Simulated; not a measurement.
Yb (fcc (Cu type)), relaxed with LDA (plane waves, PAW): a = b = c = 4.915 Å, α = β = γ = 90.00°.

Task: The same phase is relaxed and computed with r²SCAN in the same code. What is the cell now?

Result: a = b = c = 5.1991 Å, α = β = γ = 90.00°.

The 4f shell is in the valence, and the state reached may lie above the lowest one. Relaxed far from the usual cell of the phase: Yb, fcc (Cu type) with LDA. Began spin-polarised and lost the moments: Yb, fcc (Cu type) with LDA; Yb, fcc (Cu type) with r²SCAN. All cells were relaxed under the symmetry of their starts (and spin orders); stability against distortions was not tested throughout. No Hubbard U is applied. Scalar-relativistic: spin–orbit coupling is off unless named, which matters more the heavier the elements.

Potentials: the later of the program's two PAW sets.

The program is a plane-wave DFT code.
